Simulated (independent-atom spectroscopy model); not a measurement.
**Simulated characterisation of Gd₂CCl**

Density 7.405 g/cm³ (from a DFT-relaxed cell); formula mass 362 g/mol; mass fractions Gd 86.9 %, C 3.3 %, Cl 9.8 %.

**Photoelectron survey.** Peak areas are calculated for a homogeneous solid (computed cross sections, dipole angular factors, TPP-2M paths, tabulated binding energies of the elements, no chemical shifts). The TPP-2M gap parameter is set to 0, which shortens the paths if the solid is an insulator. Listed are full shells bound by more than 14 eV, with kinetic energy above 150 eV and area above 1 % of the strongest (a doublet is listed only if both partners pass the cuts on binding and kinetic energy, and then whole if its stronger partner passes 1 %); Auger lines and the 2s levels of N, O and F are left out, and shallow levels are bands in real solids.

Conditions: photon energy 1253.6 eV, 54.7° between source and analyser.

```
binding energy (eV)  assignment  relative intensity
               20.0       Gd 5p                 8.2
               36.0       Gd 5s                 2.8
              142.6       Gd 4d               100.0
              200.0    Cl 2p3/2                 8.2
              202.0    Cl 2p1/2                 4.2
              270.0       Cl 2s                 7.5
              271.0    Gd 4p3/2                31.3
              284.2        C 1s                 4.9
              286.0    Gd 4p1/2                13.5
              378.6       Gd 4s                11.1
```

**Electron mean free paths.** Calculated: TPP-2M for λ, Dirac partial waves of free atoms for elastic scattering, and the effective attenuation length L = λ(1 − 0.738 ω), ω being the single-scattering albedo. The TPP-2M gap parameter is set to 0, which shortens the paths if the solid is an insulator. Both formulas are extrapolated above 2 keV.

TPP-2M valence count per formula unit: 29; free-electron plasmon energy 22.2 eV.

```tsv
energy (eV)	inelastic λ (nm)	elastic (nm)	transport (nm)	albedo	attenuation length (nm)
207	0.638	0.395	1.72	0.270	0.511
300	0.787	0.488	2.00	0.283	0.623
500	1.09	0.639	2.74	0.286	0.864
1400	2.33	1.11	7.56	0.235	1.92
2000	3.08	1.37	11.6	0.210	2.60
3000	4.26	1.73	19.6	0.178	3.70
5000	6.47	2.36	39.6	0.140	5.80
7520	9.09	3.06	71.8	0.112	8.34
```

**Photon attenuation.** Calculated by the mixture rule from the Elam, Ravel and Sieber tables (narrow beam).

```tsv
hν (keV)	μ/ρ (cm²/g)	half-value layer (mm)	photo (%)	coherent (%)	incoherent (%)
5	356.3	0.00263	98.5	1.5	0.0
6.36	192.9	0.00485	97.6	2.4	0.0
15	82.89	0.0113	97.5	2.5	0.1
20	38.67	0.0242	96.0	3.8	0.2
80	4.874	0.192	93.9	3.8	2.3
122.1	1.631	0.574	88.0	5.4	6.6
150	0.9748	0.960	83.1	6.3	10.6
282	0.2489	3.76	57.0	7.7	35.3
300	0.2232	4.19	53.8	7.7	38.5
375	0.1575	5.94	42.3	7.1	50.6
```

**Electron-excited X-ray lines.** Simulated for a thin foil from relativistic binary-encounter-Bethe cross sections with tabulated yields, Coster-Kronig feeding and branching; no absorption or detector response. Only a fixed set of main lines is modelled (Kα, Kβ; from Sc Lℓ, Lη, Lα, Lβ1-4,6,15, Lγ1-3; from Gd Mα and Mβ, which are rough), and Siegbahn partners within 80 eV are merged at their weighted mean. Lines under 0.5 % are left out.

Conditions: 60 keV beam, spectrum up to 20 keV.

| energy (keV) | assignment | relative intensity |
| --- | --- | --- |
| 0.277 | C Kα1,2 | 28.0 |
| 1.185 | Gd Mα1,2 | 73.6 |
| 1.217 | Gd Mβ | 29.3 |
| 2.622 | Cl Kα1,2 | 60.2 |
| 2.816 | Cl Kβ1,3 | 4.9 |
| 5.362 | Gd Lℓ | 4.1 |
| 6.050 | Gd Lη | 1.2 |
| 6.054 | Gd Lα1,2 | 100.0 |
| 6.687 | Gd Lβ4 | 8.4 |
| 6.713 | Gd Lβ1 | 43.8 |
| 6.832 | Gd Lβ3 | 12.0 |
| 6.867 | Gd Lβ6 | 0.97 |
| 7.102 | Gd Lβ2,15 | 17.0 |
| 7.790 | Gd Lγ1 | 7.7 |
| 8.098 | Gd Lγ2,3 | 4.9 |
